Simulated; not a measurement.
Relaxed-ion elastic tensor of Zr (bcc (W type), space group No. 229) in GPa (Voigt order), PBE in a plane-wave PAW code; density 6.63 g/cm³, 22.84 Å³ per atom.

```
80.0  91.6  91.6   0.0   0.0   0.0
91.6  80.0  91.6   0.0   0.0   0.0
91.6  91.6  80.0   0.0   0.0   0.0
 0.0   0.0   0.0  31.2   0.0   0.0
 0.0   0.0   0.0   0.0  31.2   0.0
 0.0   0.0   0.0   0.0   0.0  31.2
```

Is the crystal mechanically stable?

No: the smallest eigenvalue of C is -11.6 GPa.

Space group Im-3m (bcc (W type)). This is a known high-temperature phase of the composition, computed here at zero pressure and temperature. Symmetry was held in the PBE relaxation. At this level the phase is mechanically unstable. The run is not spin-polarised. As this level gives no gap, shear constants depend on the k-mesh and smearing (Fermi–Dirac, 0.1 eV here).

Potentials: the later of the program's two PAW sets.
